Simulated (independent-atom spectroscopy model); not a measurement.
Simulated microprobe data: single-scattering Monte Carlo (8000 tracks, Dirac elastic cross sections, Joy-Luo stopping), k-ratios against notional pure-element standards, absorption on the way out, no fluorescence or Coster-Kronig feeding. H to Be give no line.

Task: At 10 keV and take-off angle 40° a compound of density 18.812 g/cm³ gives the k-ratios Cr Kα 0.108, Ir Mα 0.888. It holds only these elements. What is its simplest formula?

Result: The composition follows by iterating the matrix correction: CrIr₃, with mass fractions Cr 8.3 %, Ir 91.7 %. The matrix corrections, mass fraction over k-ratio, are Cr 0.77, Ir 1.03; the escaping fractions of the generated X-rays are Cr 0.95, Ir 0.86.

Run: 0.23 s of CPU time on 1 thread of Intel(R) Xeon(R) Processor @ 2.60GHz (shared host), peak memory 0.87 GiB. The time includes the standards where they had not yet been cached.
